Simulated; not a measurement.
SiC (zinc blende, F-43m), PBEsol (plane waves, PAW). The conduction-band minimum lies at X, with 3 equivalent valleys. Second derivatives d²E/dk² of the lowest band at one valley (eV·Å²), along Cartesian directions:

```csv
direction,d²E/dk²
[100],11.35
[010],34.17
[001],34.17
[110],22.77
[101],22.77
[011],34.14
```

Find the principal effective masses, the density-of-states mass and the conductivity mass.

Off-diagonal terms follow from H_xy = H[110] − (H_xx + H_yy)/2, and m*/mₑ = 7.620 eV·Å² over each eigenvalue: 0.22, 0.22, 0.67. One valley's DOS mass (m₁m₂m₃)^(1/3) = 0.32, conductivity mass 3/(Σ 1/mᵢ) = 0.29 mₑ.

What effective density of states Nc follows at 300 K for parabolic valleys?

Nc = 2.509e19 × 3 × (0.32)^(3/2) ≈ 1.4e19 cm⁻³.

The cell was relaxed with PBEsol under the symmetry of its start.

Potentials: the earlier of the program's two PAW sets. The files were generated under PBE; for other functionals the program regenerates the frozen cores, and for LDA and PBEsol the local potential too.

Edges and masses are those of Kohn–Sham bands, whose gap is no quasiparticle gap.
